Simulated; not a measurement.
Input:

Input:
```yaml
crystal:
  lattice:
    - [0.0, 5.1117533228, 5.1117533228]
    - [5.1117533228, 0.0, 5.1117533228]
    - [5.1117533228, 5.1117533228, 0.0]
  atoms:
    - { symbol: Ca, position: [0.2642254845, 0.7357745155, 0.7357745155] }
    - { symbol: Ca, position: [0.7357745155, 0.2642254845, 0.2642254845] }
    - { symbol: Ca, position: [0.7357745155, 0.2642254845, 0.7357745155] }
    - { symbol: Ca, position: [0.2642254845, 0.7357745155, 0.2642254845] }
    - { symbol: Ca, position: [0.7357745155, 0.7357745155, 0.2642254845] }
    - { symbol: Ca, position: [0.2642254845, 0.2642254845, 0.7357745155] }
    - { symbol: Sb, position: [0.25, 0.25, 0.25] }
    - { symbol: Sb, position: [0.75, 0.75, 0.75] }
    - { symbol: P, position: [0.0, 0.0, 0.0] }
    - { symbol: N, position: [0.5, 0.5, 0.5] }
kpoints:
  mp_grid: { grid: [5, 5, 5] }
  band_path:
    path:
      - [[0.0, 0.0, 0.0], [0.5, 0.0, 0.5], [0.625, 0.25, 0.625]]  # Γ-X-U
      - [[0.375, 0.375, 0.75], [0.0, 0.0, 0.0], [0.5, 0.5, 0.5], [0.5, 0.25, 0.75], [0.5, 0.0, 0.5]]  # K-Γ-L-W-X
      - [VBM, CBM]
    npoints: 18
basis: { xc_grid: 2 }
hamiltonian:
  xc: pbe
  pseudopotentials: { kind: paw }
scf:
  n_extra_bands: 20
  convergence: { dr2_threshold: 0.0000000001 }
  occupations: { method: fixed }
checkpoint: { write: static.run }
output:
  forces: true
  stress: true
  eigenvalues: true
  cutoff_correction: 700 eV
  dos:
    e_range: [-15.0, 12.0]
    de: 0.05
    nscf_kmesh: { grid: [7, 7, 7] }
    projected: { site_lists: { cell: [Ca, N, P, Sb] } }
```

Output (shortened):

```
Pseudopotential: Ca, paw, valence charge 10
Pseudopotential: Sb, paw, valence charge 15
Pseudopotential: P, paw, valence charge 5
Pseudopotential: N, paw, valence charge 5
Functional definition: PBE
Crystal: 10 atoms, lattice volume = 267.140 Å³
Basis set: ecut = 420 eV, 5161 PW (Γ), exchange–correlation on 100×100×100 points (8 copies of the dense FFT grid, shifted against one another)
Bands: 70, of which v1, the nominal top of the filled ones, is band 50 counted from 1 (49 counted from 0)
Symmetry: 48 space group operations
Space group: Fm-3m (ITA 225), of the structure as read, at distance tolerance 6.4e-5 Å
k-points: 10 of 125
SCF iter   1: F=—  HF=-25020.421804 eV  |F-HF|=—  |Δ(HF+E_count)|=         —  Δρ=2.16e-3  dr2=2.94e-2  ethr=1.77e-3  ⟨swp⟩=6.1  Hψ=2541  notcnv=0  defer=170
preconditioner: auto → Resta (q_TF=auto, 2.316 Å⁻¹)
SCF iter   2: F=—  HF=-25020.417002 eV  |F-HF|=—  |Δ(HF+E_count)|=   4.80e-3  Δρ=1.10e-3  dr2=4.70e-3  ethr=2.94e-5  ⟨swp⟩=3.2  Hψ=1066  notcnv=0  defer=180
SCF iter   3: F=—  HF=-25020.416370 eV  |F-HF|=—  |Δ(HF+E_count)|=   6.32e-4  Δρ=4.76e-4  dr2=1.37e-3  ethr=4.70e-6  ⟨swp⟩=2.6  Hψ=757  notcnv=0  defer=180
SCF iter   4: F=—  HF=-25020.416173 eV  |F-HF|=—  |Δ(HF+E_count)|=   1.97e-4  Δρ=1.73e-4  dr2=7.01e-5  ethr=1.37e-6  ⟨swp⟩=2.7  Hψ=772  notcnv=0  defer=180
SCF iter   5: F=—  HF=-25020.416205 eV  |F-HF|=—  |Δ(HF+E_count)|=   3.18e-5  Δρ=5.01e-5  dr2=8.34e-6  ethr=7.01e-8  ⟨swp⟩=2.9  Hψ=789  notcnv=0  defer=171
SCF iter   6: F=—  HF=-25020.416000 eV  |F-HF|=—  |Δ(HF+E_count)|=   2.05e-4  Δρ=8.32e-6  dr2=2.11e-7  ethr=8.34e-9  ⟨swp⟩=2.7  Hψ=899  notcnv=0  defer=168
SCF iter   7: F=—  HF=-25020.416000 eV  |F-HF|=—  |Δ(HF+E_count)|=   7.69e-8  Δρ=2.18e-6  dr2=1.94e-8  ethr=2.11e-10  ⟨swp⟩=2.8  Hψ=1063  notcnv=0  defer=167
SCF iter   8: F=—  HF=-25020.416000 eV  |F-HF|=—  |Δ(HF+E_count)|=   6.00e-9  Δρ=4.19e-7  dr2=5.56e-10  ethr=1.94e-11  ⟨swp⟩=2.9  Hψ=806  notcnv=0  defer=168
SCF iter   9: F=-25020.416000 eV  HF=-25020.416000 eV  |F-HF|=1.09e-11  |Δ(HF+E_count)|=  3.27e-10  Δρ=1.12e-7  dr2=3.77e-11  ethr=1.00e-12  ⟨swp⟩=23.2  Hψ=6009  notcnv=0
SCF 1 converged in 9 iterations: F = -25020.416000 eV  dr2 = 3.77e-11
NSCF: frozen V_eff on 16 k-points
NSCF: frozen V_eff on 16 k-points
NSCF: frozen V_eff on 5 k-points
NSCF: frozen V_eff on 2 k-points
NSCF: frozen V_eff on 2 k-points
NSCF: frozen V_eff on 2 k-points
NSCF: frozen V_eff on 2 k-points
NSCF: frozen V_eff on 129 k-points
NSCF: frozen V_eff on 20 k-points
SCF converged after 9 iterations
Free energy (F): -25020.416000 eV
Harris-Foulkes:  -25020.416000 eV  (|F-HF|=1.09e-11)
Internal energy: -25020.416000 eV  (E = F + TS)
E sigma→0 (E₀):  -25020.416000 eV
Estimated correction to a cutoff of 700 eV: -0.009645 eV
Fermi energy:    7.491846 eV
--- Per-component energies (eV) ---
  E_band       = -1198.936047
  E_kinetic    = 2286.225357
  E_local      = -8163.191297  (includes V_loc(G=0)·N_el)
  E_nonlocal   = 1187.922333
  E_hartree    = 3129.817841
  E_xc         = -1225.362128
  E_vxc        = -1361.517377  (∫ρ·V_xc dr)
  E_paw        = -15000.186633  (= ΣΔE_a)
  E_vpaw       = -1408.010927  (= ΣTr[D̂ρ^β])
  E_aug_tail   = 0.000054  (compensation charges beyond the density's cutoff)
  E_ewald      = -7235.641526
  E_smearing   =  0.000000  (= −TS)
  E_closure    = 0.000000  (closes the sum)
  Σ components = -25020.416000   (vs F -25020.416000, Δ=0.00e0)
  [band-id]    e_kinetic+e_local+e_nonlocal+2·e_hartree+e_vxc+e_vpaw+e_augmentation_tail = -1198.936174   (vs E_band -1198.936047, Δ=-1.27e-4)
--- Forces (eV/Å), atoms counted from 1 ---
  atom   1  Ca     0.00253492     0.00000000     0.00000000
  atom   2  Ca    -0.00253492     0.00000000     0.00000000
  atom   3  Ca     0.00000000     0.00253492     0.00000000
  atom   4  Ca     0.00000000    -0.00253492     0.00000000
  atom   5  Ca     0.00000000     0.00000000     0.00253492
  atom   6  Ca     0.00000000     0.00000000    -0.00253492
  atom   7  Sb     0.00000000     0.00000000     0.00000000
  atom   8  Sb     0.00000000     0.00000000     0.00000000
  atom   9  P      0.00000000     0.00000000     0.00000000
  atom  10  N      0.00000000     0.00000000     0.00000000
  max |Σ_I F_I| component: 3.07e-18 eV/Å
--- Stress (GPa, compression-positive) ---
        0.002512       0.000000       0.000000
        0.000000       0.002512       0.000000
        0.000000       0.000000       0.002512
  P = ⅓ Tr σ = 0.0025 GPa (0.025 kbar)
--- Band table (eV; the first three rows and the last of 10) ---
  k-point 0: bands = ["-33.2565", "-33.2207", "-33.2207", "-33.2207", "-33.2035", "-33.2035", "-20.3751", "-20.3751", "-20.3751", "-20.3750", "-20.3750", "-20.3750", "-20.3729", "-20.3729", "-20.3722", "-20.3722", "-14.5105", "-14.4385", "-14.4385", …
  k-point 1: bands = ["-33.2544", "-33.2228", "-33.2197", "-33.2197", "-33.2045", "-33.2045", "-20.3751", "-20.3751", "-20.3751", "-20.3750", "-20.3750", "-20.3750", "-20.3728", "-20.3728", "-20.3723", "-20.3723", "-14.4890", "-14.4312", "-14.4299", …
  k-point 2: bands = ["-33.2502", "-33.2271", "-33.2177", "-33.2177", "-33.2065", "-33.2065", "-20.3752", "-20.3752", "-20.3752", "-20.3751", "-20.3751", "-20.3751", "-20.3727", "-20.3727", "-20.3725", "-20.3725", "-14.4591", "-14.4257", "-14.4122", …
  k-point 9: bands = ["-33.2477", "-33.2240", "-33.2208", "-33.2192", "-33.2087", "-33.2053", "-20.3752", "-20.3752", "-20.3752", "-20.3752", "-20.3752", "-20.3751", "-20.3729", "-20.3727", "-20.3724", "-20.3723", "-14.4248", "-14.4247", "-14.4048", …
```

Cost: about 110 core-seconds (a rough figure) on shared cores.

The start of the workflow was typed in or built on a structure type; neither database checked (COD, Materials Project) lists it. Its standing as an ambient phase is unchecked. Symmetry was held in the PBE relaxation; its stability against distortions is not shown here. Spin–orbit coupling is left out wherever it is not named.

Potentials: the later of the program's two PAW sets.

The program is a plane-wave DFT code.
